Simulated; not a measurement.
HfN (rock salt), relaxed and computed with several functionals (plane waves, PAW).

```json
[
 {"functional": "PBE", "a (Å)": "4.548", "ΔH_f (eV/atom)": "-1.65", "B₀ by P(V) fit (GPa)": "263"},
 {"functional": "PBEsol", "a (Å)": "4.502", "ΔH_f (eV/atom)": "-1.87", "B₀ by P(V) fit (GPa)": "284"},
 {"functional": "r²SCAN", "a (Å)": "?", "ΔH_f (eV/atom)": "?", "B₀ by P(V) fit (GPa)": "?"}
]
```

Q: Complete the blanks.

A: 
- r²SCAN, a (Å): 4.526
- r²SCAN, ΔH_f (eV/atom): -1.87
- r²SCAN, B₀ by P(V) fit (GPa): 282

All cells were relaxed under the symmetry of their starts (and spin orders); stability against distortions was not tested throughout. Named crystals with no word on spin ran without spin polarisation. Spin–orbit coupling is left out wherever it is not named.

Potentials: the earlier of the program's two PAW sets. The files were generated under PBE; for other functionals the program regenerates the frozen cores, and for LDA and PBEsol the local potential too.

The program is a plane-wave DFT code.

Formation energies count from the lowest solids of the elements computed at the same level, not from gases.
